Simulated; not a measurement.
A run. Input:

Input:
```yaml
crystal:
  lattice:
    - [2.8519767289, 0.0, 0.0]
    - [0.0, 2.8519767289, 0.0]
    - [0.0, 0.0, 2.8519767289]
  atoms:
    - { symbol: Al, position: [0.0, 0.0, 0.0] }
    - { symbol: Co, position: [0.5, 0.5, 0.5] }
kpoints:
  mp_grid: { grid: [14, 14, 14] }
  band_path:
    path:
      - [[0.0, 0.0, 0.0], [0.0, 0.5, 0.0], [0.5, 0.5, 0.0], [0.0, 0.0, 0.0], [0.5, 0.5, 0.5], [0.0, 0.5, 0.0]]  # Γ-X-M-Γ-R-X
      - [[0.5, 0.5, 0.5], [0.5, 0.5, 0.0]]  # R-M
    npoints: 18
basis: { xc_grid: 2 }
hamiltonian:
  xc: pbe
  pseudopotentials: { kind: paw }
scf:
  n_extra_bands: 8
  convergence: { dr2_threshold: 0.0000000001 }
  occupations: { method: gaussian, width: 0.1 }
checkpoint: { write: metal.run }
output:
  forces: true
  stress: true
  eigenvalues: true
  cutoff_correction: 700 eV
  dos:
    e_range: [-15.0, 12.0]
    de: 0.05
    nscf_kmesh: { grid: [22, 22, 22] }
    projected: { site_lists: { cell: [Al, Co] } }
```

Output (shortened):

```
Pseudopotential: Al, paw, valence charge 3
Pseudopotential: Co, paw, valence charge 17
Functional definition: PBE
Crystal: 2 atoms, lattice volume = 23.197 Å³
Basis set: ecut = 420 eV, 461 PW (Γ), exchange–correlation on 40×40×40 points (8 copies of the dense FFT grid, shifted against one another)
Bands: 18, of which v1, the nominal top of the filled ones, is band 10 counted from 1 (9 counted from 0)
Symmetry: 48 space group operations
Space group: Pm-3m (ITA 221), of the structure as read, at distance tolerance 2.9e-5 Å
k-points: 120 of 2744
SCF iter   1: F=—  HF=-5664.842026 eV  |F-HF|=—  |Δ(HF+E_count)|=         —  Δρ=9.21e-3  dr2=1.36e-2  ethr=1.77e-3  ⟨swp⟩=4.7  Hψ=9445  notcnv=0  defer=139
preconditioner: auto → none
SCF iter   2: F=—  HF=-5664.841254 eV  |F-HF|=—  |Δ(HF+E_count)|=   7.72e-4  Δρ=5.18e-3  dr2=4.81e-3  ethr=6.81e-5  ⟨swp⟩=1.0  Hψ=3120  notcnv=0  defer=164
SCF iter   3: F=—  HF=-5664.840771 eV  |F-HF|=—  |Δ(HF+E_count)|=   4.83e-4  Δρ=6.90e-4  dr2=8.26e-5  ethr=2.41e-5  ⟨swp⟩=1.0  Hψ=1878  notcnv=0  defer=164
SCF iter   4: F=—  HF=-5664.840823 eV  |F-HF|=—  |Δ(HF+E_count)|=   5.16e-5  Δρ=1.29e-4  dr2=9.67e-7  ethr=4.13e-7  ⟨swp⟩=1.9  Hψ=2258  notcnv=0  defer=164
SCF iter   5: F=—  HF=-5664.840820 eV  |F-HF|=—  |Δ(HF+E_count)|=   2.50e-6  Δρ=2.18e-5  dr2=4.84e-8  ethr=4.83e-9  ⟨swp⟩=2.7  Hψ=3108  notcnv=0  defer=164
SCF iter   6: F=—  HF=-5664.840820 eV  |F-HF|=—  |Δ(HF+E_count)|=   5.58e-9  Δρ=4.91e-6  dr2=2.25e-9  ethr=2.42e-10  ⟨swp⟩=1.3  Hψ=2042  notcnv=0  defer=164
SCF iter   7: F=-5664.840820 eV  HF=-5664.840820 eV  |F-HF|=1.82e-12  |Δ(HF+E_count)|=  2.44e-10  Δρ=1.03e-7  dr2=1.02e-12  ethr=1.00e-12  ⟨swp⟩=6.8  Hψ=9438  notcnv=0
SCF 1 converged in 7 iterations: F = -5664.840820 eV  dr2 = 1.02e-12
NSCF: frozen V_eff on 110 k-points
NSCF: frozen V_eff on 364 k-points
SCF converged after 7 iterations
Free energy (F): -5664.840820 eV
Harris-Foulkes:  -5664.840820 eV  (|F-HF|=1.82e-12)
Internal energy: -5664.837151 eV  (E = F + TS)
E sigma→0 (E₀):  -5664.838986 eV
Entropy (-TS):   -0.003669 eV (-1.835 meV/atom)
Estimated correction to a cutoff of 700 eV: -0.004140 eV
Fermi energy:    14.469142 eV
--- Per-component energies (eV) ---
  E_band       = -284.641997
  E_kinetic    = 483.219638
  E_local      = -3674.843244  (includes V_loc(G=0)·N_el)
  E_nonlocal   = 466.470188
  E_hartree    = 1587.231070
  E_xc         = -200.730566
  E_vxc        = -236.792233  (∫ρ·V_xc dr)
  E_paw        = -1985.182420  (= ΣΔE_a)
  E_vpaw       = -497.158616  (= ΣTr[D̂ρ^β])
  E_aug_tail   = 0.000059  (compensation charges beyond the density's cutoff)
  E_ewald      = -2341.001876
  E_smearing   = -0.003669  (= −TS)
  E_closure    = 0.000000  (closes the sum)
  Σ components = -5664.840820   (vs F -5664.840820, Δ=0.00e0)
  [band-id]    e_kinetic+e_local+e_nonlocal+2·e_hartree+e_vxc+e_vpaw+e_augmentation_tail = -284.642069   (vs E_band -284.641997, Δ=-7.18e-5)
--- Forces (eV/Å), atoms counted from 1 ---
  atom   1  Al     0.00000000     0.00000000     0.00000000
  atom   2  Co     0.00000000     0.00000000     0.00000000
  max |Σ_I F_I| component: 0.0 eV/Å
--- Stress (GPa, compression-positive) ---
       -0.013150       0.000000       0.000000
        0.000000      -0.013150       0.000000
        0.000000       0.000000      -0.013150
  P = ⅓ Tr σ = -0.0131 GPa (-0.131 kbar)
--- Band table (eV; the first three rows and the last of 120) ---
  k-point 0: bands = ["-80.2834", "-43.5766", "-43.5766", "-43.5766", "3.3626", "11.4866", "11.4866", "13.6166", "13.6166", "13.6166", "20.3770", "20.3770", "20.3770", "23.1382", "23.1382", "29.5215", "35.7574", "35.7574"]
  k-point 1: bands = ["-80.2832", "-43.5787", "-43.5764", "-43.5764", "3.4593", "11.4767", "11.5136", "13.5640", "13.5640", "13.6221", "19.4609", "20.5119", "20.5119", "23.1249", "23.9811", "29.8343", "34.7386", "34.7386"]
  k-point 2: bands = ["-80.2828", "-43.5846", "-43.5760", "-43.5760", "3.7478", "11.4187", "11.5904", "13.4232", "13.4232", "13.6376", "17.9344", "20.9006", "20.9006", "23.0857", "25.2618", "30.8159", "33.0626", "33.0626"]
  k-point 119: bands = ["-80.2743", "-43.6106", "-43.6106", "-43.6106", "10.5080", "10.5080", "10.5080", "14.2606", "14.2606", "16.7863", "16.7863", "16.7863", "18.5364", "19.7761", "19.7761", "19.7761", "23.5454", "41.9275"]
```

Cost: roughly 8 core-seconds on shared cores.

Symmetry was held in the PBE relaxation. No spin polarisation was allowed.

Potentials: the later of the program's two PAW sets.

The program is a plane-wave DFT code.
